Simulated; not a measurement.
## AuBr: computed property card

AuBr:
```cif
data_Au4Br4
_chemical_formula_sum 'Au4 Br4'
_space_group_name_H-M_alt 'P 1'
_space_group_IT_number 1
_cell_length_a 6.83974
_cell_length_b 6.83974
_cell_length_c 6.83974
_cell_angle_alpha 116.880
_cell_angle_beta 116.880
_cell_angle_gamma 95.496
loop_
_space_group_symop_operation_xyz
  'x, y, z'
loop_
_atom_site_label
_atom_site_type_symbol
_atom_site_fract_x
_atom_site_fract_y
_atom_site_fract_z
_atom_site_occupancy
Au1 Au 0.87500 0.12500 0.75000 1
Au2 Au 0.87500 0.62500 0.75000 1
Au3 Au 0.37500 0.12500 0.25000 1
Au4 Au 0.87500 0.12500 0.25000 1
Br1 Br 0.30288 0.30288 0.00000 1
Br2 Br 0.05288 0.55288 0.50000 1
Br3 Br 0.44712 0.94712 0.50000 1
Br4 Br 0.69712 0.69712 0.00000 1
```

Space group I4_1/amd (No. 141); conventional cell a = 7.1598 Å, b = 7.1598 Å, c = 9.1980 Å, α = 90.00°, β = 90.00°, γ = 90.00°.

Method: plane-wave PAW r²SCAN. Geometry: relaxed at this level of theory. Other levels are named where they apply.

### Cell and energy

```
Property                                                       Value
-----------------------------------------------------  -------------
Volume per atom                                             29.47 Å³
Density                                                   7.80 g/cm³
Formation energy from the elements (no fitted shifts)  -0.15 eV/atom
```

### Electronic structure

```
Quantity                                                                          Result
------------------------------------------------  --------------------------------------
Band gap                                                                2.37 eV (direct)
Valence-band maximum                                                                at Γ
Conduction-band minimum                                                             at Γ
Electron effective mass                             0.33, 2.9, 2.9 mₑ (principal values)
Electron effective mass with spin–orbit coupling  0.21, 0.23, 0.23 mₑ (principal values)
Hole effective mass                                 0.22, 2.3, 2.3 mₑ (principal values)
Hole effective mass with spin–orbit coupling        0.24, 1.3, 1.3 mₑ (principal values)
HSE06 gap on the r²SCAN cell                                                     2.86 eV
Gap with spin–orbit coupling                                                     2.09 eV
```

### Mechanics

```
Quantity                               Value
----------------------------------  --------
Bulk modulus (Birch–Murnaghan fit)  14.4 GPa
Pressure derivative B′                   6.9
```

### Charges

```
Quantity                      Value
-------------  --------------------
Bader charges  Au +0.20, Br -0.20 e
```

The workflow started from an entry of the Crystallography Open Database (COD), which files this formula under 2 space groups. Whether it is the stable phase at ambient conditions was not checked. Symmetry was held in the r²SCAN relaxation; its stability against distortions is not shown here. The references are the lowest solids computed at this level, not always the standard phases. Scalar-relativistic: spin–orbit coupling is off unless named, which matters more the heavier the elements.

Potentials: the later of the program's two PAW sets.
